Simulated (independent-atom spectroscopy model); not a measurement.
Model calculation of the refractive index n = 1 − δ + i β from Henke atomic scattering factors, independent atoms; the tables cover 30 eV to 30 keV.

The intended calculation: Yb₄Sb₆Rh₇, density 10.595 g/cm³, photon energy 6403.8 eV.

**Question.** The run returned δ = 4.389e-02 and β = 5.711e-03. What was wrong with the input?

**Answer.** The density was typed in kg/m³, 1000 times too large, and δ and β scale with it. The sound input gives δ = 4.389e-05 and β = 5.711e-06. The typed input was:

```yaml
formula: Yb4Sb6Rh7
density: 10595   # g/cm3
photon_energy: 6403.8   # eV
```
